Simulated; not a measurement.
In3Ru (P4_2/mnm), relaxed with PBE (plane waves, PAW): a = b = 7.0872 Å, c = 7.3650 Å, α = β = γ = 90.00°.

```
Item            Result
--------------  ------
gap (eV)          0.24
ΔH_f (eV/atom)   -0.14
```

**Question.** The same phase is relaxed and computed with r²SCAN in the same code. What are the cell and these values now?

**Answer.** a = b = 7.0237 Å, c = 7.3000 Å, α = β = γ = 90.00°.

- gap (eV): 0.39
- ΔH_f (eV/atom): -0.24

Standing as an ambient phase not checked: In3Ru, P4_2/mnm (In on 8j, In on 4c, Ru on 4f). All cells were relaxed under the symmetry of their starts (and spin orders); stability against distortions was not tested throughout. Rows with no word on spin ran without spin polarisation. Spin–orbit coupling is left out wherever it is not named.

Potentials: the earlier of the program's two PAW sets. The files were generated under PBE; for other functionals the program regenerates the frozen cores, and for LDA and PBEsol the local potential too.

The program is a plane-wave DFT code.

Formation energies count from the lowest solids of the elements computed at the same level, not from gases.
